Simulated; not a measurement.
VO2: from a starting cell to a relaxed one

The start is a generated trial cell of VO2 in the rutile structure type. The structure is fully relaxed (lattice and positions, P = 0) with PBE (plane waves to 420 eV, PAW, scalar-relativistic). The first steps use a coarse 5×5×8 k-mesh.

The start:
```
VO2
1.0
    4.49942     0.00000     0.00000
    0.00000     4.49942     0.00000
    0.00000     0.00000     2.89765
V O
2 4
Cartesian
  0.00000   0.00000   0.00000
  2.24971   2.24971   1.44882
  1.37214   1.37214   0.00000
  3.62185   0.87757   1.44882
  0.87757   3.62185   1.44882
  3.12728   3.12728   0.00000
```
Spin-polarised start, with parallel moments on V.

### Question
How does the volume change?

### Answer
+1.7 %, from 9.78 to 9.94 Å³/atom.

### Question
How do the shortest distances between atoms change?

### Answer
The closest pairs of elements (up to four, under 3.6 Å), start → end: O–V 1.91 → 1.92 Å; O–O 2.48 → 2.59 Å; V–V 2.90 → 2.84 Å.

### Question
Is the relaxed structure metallic? Give its gap.

### Answer
No gap: a half-metal at this level (one spin channel is gapped at the Fermi level).

### Question
Give the final cell and atomic positions.

### Answer

```cif
data_O4V2
_chemical_formula_sum 'V2 O4'
_space_group_name_H-M_alt 'P42/mnm'
_space_group_IT_number 136
_space_group_name_Hall '-P 4n 2n'
_cell_length_a 4.58436
_cell_length_b 4.58436
_cell_length_c 2.83899
_cell_angle_alpha 90.000
_cell_angle_beta 90.000
_cell_angle_gamma 90.000
loop_
_atom_site_label
_atom_site_type_symbol
_atom_site_symmetry_multiplicity
_atom_site_Wyckoff_symbol
_atom_site_fract_x
_atom_site_fract_y
_atom_site_fract_z
_atom_site_occupancy
V1 V 2 a 0.00000 0.00000 0.00000 1
O1 O 4 f 0.30009 0.30009 0.00000 1
```

The space group stays P4₂/mnm (No. 136) (the run could not lower it); the end is rutile type, with 6 atoms in the primitive magnetic cell. Final values are on a 10×10×16 k-mesh of the relaxed cell. Spin state reached: ferromagnetic (net 0.33 μB/atom), from parallel starting moments; other spin orders were not run from this start. The d or f electrons are treated with no Hubbard U.

The run could not lose the symmetry of its start, so the end can be a saddle point.

This is a high-temperature form of VO2; at low temperature it distorts.
